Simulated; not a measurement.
An ordered 4-atom cell of KLiCl2 on the rocksalt lattice (R-3m), relaxed with r2SCAN, was run in a plane-wave code under altered settings. All numbers are computed, without spin polarisation but where a row says otherwise.

```yaml
crystal:
  lattice:
    - [1.98890, 1.14829, 6.81797]
    - [-1.98890, 1.14829, 6.81797]
    - [0.00000, -2.29658, 6.81797]
  atoms:
    - { symbol: Li, position: [0.00000, 0.00000, 0.00000] }
    - { symbol: K, position: [0.50000, 0.50000, 0.50000] }
    - { symbol: Cl, position: [0.26525, 0.26525, 0.26525] }
    - { symbol: Cl, position: [0.73475, 0.73475, 0.73475] }
```

The base run's other keys:
```yaml
kpoints:
  mp_grid: { grid: [6, 6, 6] }
hamiltonian:
  xc: pbesol
scf:
  occupations: { method: fixed }
  n_extra_bands: 5
```

It takes 6 iterations with 1829 plane waves at 420 eV and 32 k points, and leaves a mean stress of -0.69 GPa. The gap over this mesh is 5.134 eV. It ran on 4 threads of Arm Neoverse V1 (shared host).

Outcomes, with energy and stress as changes against the base:
```csv
setting,outcome,ΔF (meV/atom),Δ mean stress (GPa),gap on the mesh (eV),iterations,wall time
scf.occupations: methfessel_paxton 0.2,converged,0.0,0.00,5.134,7,1.1 s
"kpoints.mp_grid.grid: [3, 3, 3]",converged,+4.4,+0.09,5.130,6,0.47 s
"kpoints.mp_grid.grid: [8, 8, 1]","converged, warned",+0.2,-0.03,5.132,6,0.78 s
scf.occupations: cold 0.001,converged,0.0,0.00,5.134,6,1 s
hamiltonian.dispersion: d3bj,converged,-188,-1.33,5.134,6,0.98 s
hamiltonian.xc: lda,converged,–,-1.74,4.906,6,0.94 s
scf.mixing.ndim: 1,converged,0.0,0.00,5.134,16,1.4 s
basis.ecutwfc: 200,"converged, warned",+466,+0.06,5.153,6,0.53 s
scf.occupations: methfessel_paxton 0.05,converged,0.0,0.00,5.133,7,1.1 s
scf.occupations: fermi_dirac 0.05,converged,0.0,0.00,5.133,7,1.1 s
hamiltonian.dispersion: d4,converged,-67,-0.45,5.134,6,1 s
scf.occupations: cold 0.2,converged,0.0,0.00,5.134,7,1 s
basis.xc_grid: 3,converged,0.0,0.00,5.134,6,1 s
hamiltonian.xc: b3pw,refused,–,–,–,–,0.02 s
```
A dash marks a value that wasn't obtained or can't be compared. Stress is positive in compression. Its mean hides that meshes of lower symmetry stress the axes unequally. The base took 0.99 s.

- kpoints.mp_grid.grid: [8, 8, 1]. The free energy moves by +0.2 meV an atom, the mean stress by -0.03 GPa and the gap on the mesh by -0.002 eV (to 5.132). The mesh breaks the crystal's symmetry, so the stress, and any force that symmetry no longer fixes, lose it too. Warned: symmetry narrowed by mesh.
- hamiltonian.dispersion: d3bj. The free energy moves by -188 meV an atom, the mean stress by -1.33 GPa and the gap on the mesh by 0.000 eV (to 5.134). A pairwise correction adds to energy, forces and stress and leaves the bands alone.
- hamiltonian.xc: lda. The mean stress moves by -1.74 GPa and the gap on the mesh by -0.228 eV (to 4.906). It's another functional on the same cell, so totals aren't comparable.
- basis.ecutwfc: 200. 603 plane waves in place of 1829. The free energy moves by +466 meV an atom, the mean stress by +0.06 GPa and the gap on the mesh by +0.019 eV (to 5.153). The basis is too small: these are errors of the cutoff. Warned: cutoff below recommended.
- hamiltonian.dispersion: d4. The free energy moves by -67 meV an atom, the mean stress by -0.45 GPa and the gap on the mesh by 0.000 eV (to 5.134). A pairwise correction adds to energy, forces and stress and leaves the bands alone.
- hamiltonian.xc: b3pw. The input is refused before any iteration. Error: YAML parse error: line 14 column 7: hamiltonian.xc: unknown variant `b3pw`, expected one of […]

Within 1 meV an atom, 0.1 GPa and 0.005 eV of the base stay: scf.occupations: methfessel_paxton 0.2; scf.occupations: cold 0.001; scf.mixing.ndim: 1; scf.occupations: methfessel_paxton 0.05; scf.occupations: fermi_dirac 0.05; scf.occupations: cold 0.2; basis.xc_grid: 3.
